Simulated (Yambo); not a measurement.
Yambo run on AlPO4 (space group C222_1, No. 20). The wavefunctions are PBEsol (pw.x of Quantum ESPRESSO, ONCV potentials, no spin-orbit coupling) ones on a 2×2×2 mesh (32 occupied bands); a = 4.9970 Å, b = 4.9970 Å, c = 6.9466 Å, α = 90.00°, β = 90.00°, γ = 90.20°.

Yambo input:

```
rim_cut
gw0
dyson
el_el_corr
HF_and_locXC
ppa
em1d
RandQpts= 1000000
RandGvec= 1 Ry
FFTGvecs= 30 Ry
EXXRLvcs= 84 Ry
VXCRLvcs= 336 Ry
Chimod= "HARTREE"
% BndsRnXp
 1 | 252 |
%
NGsBlkXp= 7 Ry
% LongDrXp
 1.0 | 1.0 | 1.0 |
%
PPAPntXp= 27.2114 eV
% GbndRnge
 1 | 252 |
%
GTermKind= "BG"
DysSolver= "n"
ExtendOut
% QPkrange
 1 | 1 | 32 | 33 |
%
```

k points by index: 1 = Γ.

Table of the .qp output:

```
#    K-point    Band    Eo [eV]    E [eV]    E-Eo [eV]    Vxc [eV]    Vnlxc [eV]    Sc|Eo [eV]    Sc|E [eV]    dSc/dw|Eo [eV]    Re(Z)    Im(Z)
#
    1    32    0.000000    -1.791010    -1.791010    -19.64313    -25.39118    3.585469    3.957040    -5.645063    0.828189    -0.983776E-3
    1    33    5.696687    6.799512    1.102826    -9.825070    -5.573634    -3.000125    -3.148610    -3.663536    0.881342    -0.717000E-3
```
(The two width columns are left out.) Convergence of these settings isn't established.

Geometry of the Materials Project entry, not relaxed at this level.
